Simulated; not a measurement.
TiAl in space group P-6m2 (No. 187; Ti on 1a, Al on 1d) at seven volumes, plane-wave PAW PBEsol, shape and atoms relaxed at each. One row is withheld.

| V (Å³/atom) | P (GPa) |
|---|---|
| 14.768 | 12.31 |
| 15.255 | 7.62 |
| 15.742 | 3.54 |
| 16.229 | -0.01 |
| 16.716 | -3.09 |
| 17.203 | ? |
| 17.690 | -8.11 |

Q: Fit the shown pressures and predict the withheld one.

A: Third-order Birch–Murnaghan: P = (3/2)B₀(x^(7/2) − x^(5/2))[1 + (3/4)(B′ − 4)(x − 1)] with x = (V₀/V)^(2/3). Least squares on the six rows gives V₀ = 16.228 Å³/atom, B₀ = 110.1 GPa, B′ = 3.64. At V = 17.203, x = 0.9618 and P = -5.78 GPa. The run itself gave -5.78 GPa.

The workflow started from a Materials Project entry (that database holds measured and hypothetical structures alike); the Crystallography Open Database copy checked does not list it. With Ti and Al taken as one species the cell has the higher symmetry P6_3/mmc, so it may be an ordered model of a mixed-site phase. It is not the phase usual at ambient conditions (space group No. 123). Symmetry was held in the PBEsol relaxation; its stability against distortions is not shown here. The run is not spin-polarised.

Potentials: the earlier of the program's two PAW sets. The files were generated under PBE; for other functionals the program regenerates the frozen cores, and for LDA and PBEsol the local potential too.
